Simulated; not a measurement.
# B2N2O, settings compared

Launch command:

```bash
dft run input.yaml --threads 1 --pin off --max-ram 2560MiB --backend cpu --events-out ev --progress --plain --runs-dir out
```

input.yaml:

```yaml
crystal:
  lattice:
    - [3.911234, 2.420693, 0.0]
    - [3.911234, -2.420693, 0.0]
    - [0.0, 0.0, -4.277014]
  atoms:
    - { symbol: B, position: [0.3272, 0.0254, 0.7102] }
    - { symbol: B, position: [0.6728, 0.9746, 0.2102] }
    - { symbol: B, position: [0.9746, 0.6728, 0.7102] }
    - { symbol: B, position: [0.0254, 0.3272, 0.2102] }
    - { symbol: "N", position: [0.339, 0.097, 0.358] }
    - { symbol: "N", position: [0.661, 0.903, 0.858] }
    - { symbol: "N", position: [0.903, 0.661, 0.358] }
    - { symbol: "N", position: [0.097, 0.339, 0.858] }
    - { symbol: O, position: [0.214, 0.786, 0.77] }
    - { symbol: O, position: [0.786, 0.214, 0.27] }
  symmetry: { tolerance: 0.0003 }
kpoints:
  mp_grid: { grid: [5, 5, 4], shift: [0, 0, 0] }
magnetization:
  spin_polarized: false
scf:
  occupations: { method: fermi_dirac, width: 0.1258 }
hamiltonian:
  pseudopotentials: { kind: paw }
  xc: r2scan
basis:
  ecutwfc: 500
output:
  forces: true
  stress: true
  eigenvalues: true
```

Origin of the cell: a known structure type with other elements, at an estimated volume, so it need not be a known compound.

Output of this run (shortened):

```
Pseudopotentials: kind: paw
Pseudopotential: B, paw, valence charge 3, recommended cutoff 500 eV (meta_gga), B.paw
Pseudopotential: N, paw, valence charge 5, recommended cutoff 500 eV (meta_gga), N.paw
Pseudopotential: O, paw, valence charge 6, recommended cutoff 500 eV (meta_gga), O.paw
Functional definition: r2SCAN
  exchange = r2scan_x(k0 = k0, k1 = k1, a1 = a1)
  correlation = r2scan_c
Crystal: 10 atoms, lattice volume = 80.989 Å³
Basis set: ecut = 500 eV, 2061 PW (Γ), exchange–correlation on 144×144×128 points (64 copies of the dense FFT grid, shifted against one another)
Bands: 32, of which v1, the nominal top of the filled ones, is band 22 counted from 1 (21 counted from 0)
Symmetry: 4 space group operations
[… 11 lines left out …]
Initial density: superposition of atomic densities (neutral atoms: chi_scale 0, normalization atom), corrected by the library's trained network
Functional: x = r2scan, c = r2scan; τ floored in thin density (d = 2e-4 eV/Å³)
SCF iter   1: F=—  HF=-3304.680386 eV  Δρ=2.17e-2  dr2=3.78e-1  dr2_τ=1.25e0  defer=59
SCF iter   2: F=—  HF=-3305.021629 eV  Δρ=5.53e-3  dr2=1.41e-2  dr2_τ=7.25e-3  defer=69
SCF iter   3: F=—  HF=-3305.023274 eV  Δρ=1.11e-3  dr2=8.49e-4  dr2_τ=1.37e-4  defer=69
SCF iter   4: F=—  HF=-3305.023191 eV  Δρ=2.33e-4  dr2=2.74e-5  dr2_τ=2.88e-6  defer=69
SCF iter   5: F=—  HF=-3305.023189 eV  Δρ=4.64e-5  dr2=6.94e-7  dr2_τ=1.53e-7  defer=69
SCF iter   6: F=-3305.023189 eV  HF=-3305.023189 eV  Δρ=1.20e-5  dr2=9.69e-8  dr2_τ=5.79e-9
SCF 1 converged in 6 iterations: F = -3305.023189 eV  dr2 = 9.69e-8
SCF converged after 6 iterations
Free energy (F): -3305.023189 eV
Harris-Foulkes:  -3305.023189 eV  (|F-HF|=4.26e-8)
Internal energy: -3304.807627 eV  (E = F + TS)
E sigma→0 (E₀):  -3304.915408 eV
Entropy (-TS):   -0.215562 eV (-21.556 meV/atom)
Fermi energy:    5.305484 eV
--- Per-component energies (eV) ---
  E_band       = -114.918647
  E_kinetic    = 1081.660423
  E_local      = -1937.377590  (includes V_loc(G=0)·N_el)
  E_nonlocal   = 323.121194
  E_hartree    = 626.163898
  E_xc         = -506.948140
  E_vxc        = -711.734072  (∫ρ·V_xc dr)
  E_paw        = -1157.363541  (= ΣΔE_a)
  E_vpaw       = -165.671124  (= ΣTr[D̂ρ^β])
  E_aug_tail   = 0.002138  (compensation charges beyond the density's cutoff)
  E_vtau       = 42.751587  (kinetic-family band-sum trace: ∫τ·v_τ [+ j·A + Jᵃ·Aᵃ] dr)
  E_ewald      = -1733.810101
  E_core_change = -0.255908  (= ΣΔE_core)
  E_smearing   = -0.215562  (= −TS)
  Σ components = -3305.023189   (vs F -3305.023189, Δ=0.00e0)
--- Forces (eV/Å), atoms counted from 1 ---
  atom   1  B     -0.236445    -0.095025     0.977491
[… 4 lines left out …]
  atom   6  N     -0.590912    -0.819323    -1.011123
  atom   7  N     -0.590912     0.819323    -1.011123
  atom   8  N      0.590912    -0.819323    -1.011123
  atom   9  O     -0.000000     0.598136     0.067214
  atom  10  O      0.000000    -0.598136     0.067214
  max |Σ_I F_I| component: 1.01e-4 eV/Å
--- Stress (GPa, compression-positive) ---
        1.517802       0.000000      -0.000000
        0.000000       2.187214      -0.000000
       -0.000000      -0.000000       6.133156
  P = ⅓ Tr σ = 3.2794 GPa (32.794 kbar)
```

The same input was run again with these changes:

1. `hamiltonian.xc` r2scan → pbe
2. `crystal.symmetry` { tolerance: 0.0003 } → { detect: false }; `basis.ecutwfc` 500 → "350 eV"; `hamiltonian.xc` r2scan → pbe
3. `scf.eigensolver.kind` default → davidson; `basis.precision` default → f64; `scf.convergence.dr2_threshold` default → 0.0001
4. `crystal.lattice` scaled; `scf.max_iter` default → 75

| run | end | SCF iterations | P (GPa) | max force component (eV/Å) | moment (μB) | ΔE(σ→0) (meV/atom) |
| --- | --- | --- | --- | --- | --- | --- |
| base | converged | 6 | 3.28 | 1.011 | – | 0 |
| 1 | converged | 6 | 7.52 | 0.989 | – | – |
| 2 | converged | 7 | 7.19 | 1.002 | – | – |
| 3 | converged | 6 | 3.28 | 1.011 | – | 0.00 |
| 4 | converged | 16 | -5.40 | 0.551 | – | – |

Energies are compared only where functional, datasets, charge and starting cell are the same.

Not properties of the system: run 2 (too coarse or loose: `basis.ecutwfc` = "350 eV"), run 4 (a lattice typed in bohr).

Caveats of the base run: no spin, though holes on the anions or broken bonds may carry moments; the k mesh is coarse if the cell is a metal.

Run 2: the cutoff lies below the datasets' advice.
Run 3: the SCF threshold is loose for forces.

The base run took 13 s of wall time on 1 CPU thread(s) of a shared host, from the program's own first density.
